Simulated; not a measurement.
Level: r2SCAN, no spin polarisation; 500 eV; 5×5×5 Γ-centred mesh; fermi-dirac occupations (width 0.1249 eV); the program, fixed geometry.

Computed maps in the lattice plane spanned by a (left to right, 5.76 Å, 17 points from zero) and c (bottom to top, 5.60 Å, 17 points from zero), 90° apart, at height 0.000 along b. The fields are smooth PAW ones with compensation charges, not the true ones near nuclei.

Valence density. Digits on a logarithmic scale: 0 up to 0.03 e/Å³, each further digit a factor of 1.6, 9 from 1.3 e/Å³ up:
```
56999974224799996
56789753223579876
55666533223356665
66544322222234456
65554432222344555
55677643223467765
56899964224699986
56999974224799996
56999974224799996
56899964224699986
55677643223467765
65554432222344555
66544322222234456
55666533223356665
56789753223579876
56999974224799996
56999984224899996
```

ELF. Ten even steps from '0' (0.04) to '9' (0.83):
```
04988994004998894
13899961001699983
11355310000135531
21100000000000011
11121100000011211
12588730000378852
04999982002899994
05965994004995695
05965994004995695
04999982002899994
12588730000378852
11121100000011211
21100000000000011
11355310000135531
13899961001699983
04988994004998894
05953995005993595
```

Q: The cell is SbPbBrO2. Which atoms lie within 0.2 Å of this plane, and where (fractions of a and c)?

A: O at (0.22, 0.00), O at (0.78, 0.50), O at (0.78, 0.00), O at (0.22, 0.50). The whole cell:
```
Pb Sb O Br
1.0
     5.75616    0.00000    0.00000
     2.87808   -6.28986    0.00000
     0.00000    0.00000   -5.59692
Pb Sb O Br
2 2 4 2
Direct
  0.38120 0.23760 0.75000
  0.61880 0.76240 0.25000
  0.07950 0.84100 0.75000
  0.92050 0.15900 0.25000
  0.21830 0.00000 0.00000
  0.78170 0.00000 0.50000
  0.78170 0.00000 0.00000
  0.21830 0.00000 0.50000
  0.74580 0.50840 0.75000
  0.25420 0.49160 0.25000
```

Origin: a known structure type with other elements, at an estimated volume, so it need not be a known compound.

The run behind this (10 atoms in its input) took 2.4 min on one thread (processor not recorded). The program was a development build.
